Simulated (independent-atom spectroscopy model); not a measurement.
**X-ray reflectivity of Nb₂O₅ / TiO₂ / Ga₂O₃ / Al₂O₃**

Calculated: specular X-ray reflectivity by Parratt recursion with Névot-Croce roughness and Henke factors; no beam divergence or background; θ is the grazing angle of incidence, not 2θ. Photon energy 8047.8 eV; layers from the top.

| layer | density (g/cm³) | thickness (nm) | roughness of its top (nm) |
| --- | --- | --- | --- |
| Nb₂O₅ | 4.42 | 2.15 | 0.72 |
| TiO₂ | 3.63 | 2.73 | 0.72 |
| Ga₂O₃ | 5.14 | 49.7 | 0.3 |
| Al₂O₃ | 3.95 | substrate | 0.13 |

```
θ (°)  log₁₀ R
 0.07    -0.01
 0.09    -0.01
 0.11    -0.01
 0.13    -0.02
 0.15    -0.02
 0.17    -0.03
 0.19    -0.03
 0.21    -0.03
 0.23    -0.04
 0.25    -0.05
 0.27    -0.06
 0.29    -0.09
 0.31    -0.21
 0.33    -0.72
 0.35    -1.41
 0.37    -1.26
 0.39    -1.89
 0.41    -1.80
 0.43    -1.95
 0.45    -2.54
 0.47    -2.16
 0.49    -2.38
 0.51    -2.80
 0.53    -2.39
 0.55    -2.49
 0.57    -2.88
 0.59    -2.57
 0.61    -2.50
 0.63    -2.79
 0.65    -2.78
 0.67    -2.57
 0.69    -2.67
 0.71    -2.91
 0.73    -2.77
 0.75    -2.67
 0.77    -2.85
 0.79    -3.01
 0.81    -2.85
 0.83    -2.82
 0.85    -3.03
 0.87    -3.14
 0.89    -2.99
 0.91    -3.01
 0.93    -3.24
 0.95    -3.33
 0.97    -3.19
 0.99    -3.23
 1.01    -3.50
 1.03    -3.58
 1.05    -3.43
 1.07    -3.49
 1.09    -3.81
 1.11    -3.89
 1.13    -3.71
 1.15    -3.80
 1.17    -4.20
 1.19    -4.30
 1.21    -4.06
 1.23    -4.16
 1.25    -4.72
```

The reflectivity stays below one half from 0.33° on. Away from its ends the grid shows 13 minima deeper than 0.02 in log₁₀ R, and log₁₀ R is -4.7 at 1.25°.
